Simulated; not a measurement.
CaO:
Space group P4/nmm, origin choice 1 (No. 129); a = b = 4.1494 Å, c = 3.2075 Å, α = β = γ = 90.00°

| atom | site | symmetry | x | y | z |
|---|---|---|---|---|---|
| Ca | 2c | 4mm | 0.5000 | 0.0000 | 0.2853 |
| O | 2a | -4m2 | 0.0000 | 0.0000 | 0.0000 |

Relaxed with PBEsol. PBEsol in a plane-wave PAW code gives a gap of 3.28 eV.

Problem. What gap does HSE06 give on the same cell (PAW)?

Solution. 4.80 eV, 1.53 eV more. The hybrid was solved on a coarser mesh and at special points; its gap is the smallest among all of these.

| k | v1 PBEsol | c1 PBEsol | v1 HSE06 | c1 HSE06 |
|---|---|---|---|---|
| Γ | -0.14 | 3.28 | -0.19 | 4.80 |
| Z | -0.47 | 6.28 | [?] | [?] |
| M | -0.25 | 4.49 | [?] | [?] |
| A | -0.48 | 5.17 | [?] | [?] |
| R | -1.26 | 5.88 | [?] | [?] |
| X | -0.55 | 4.34 | -0.54 | 6.01 |

Problem. Top valence (v1) and lowest conduction level (c1) in eV from each method's valence maximum (which need not be a listed point): supply the withheld HSE06 values.

Solution. 
- Z, v1 HSE06: -0.50
- Z, c1 HSE06: 8.12
- R, v1 HSE06: -1.38
- R, c1 HSE06: 7.67
- M, v1 HSE06: -0.24
- M, c1 HSE06: 6.23
- A, v1 HSE06: -0.52
- A, c1 HSE06: 6.87

Cost on shared cores: the PBEsol run (SCF on a 7×7×9 mesh, then bands and DOS) about 16 core-seconds (a rough figure), the HSE06 run (SCF on 5×5×6, then a few points) about 90 core-seconds (a rough figure); the tasks are unlike.

The start of the workflow was typed in or built on a structure type; neither database checked (COD, Materials Project) lists it. It is not the phase usual at ambient conditions (space group No. 225). The PBEsol relaxation kept the symmetry of its start. At this level the phase is dynamically unstable (imaginary phonons). The volume moved by -18 % from the start of the relaxation.

Potentials: the earlier of the program's two PAW sets. The files were generated under PBE; for other functionals the program regenerates the frozen cores, and for LDA and PBEsol the local potential too.
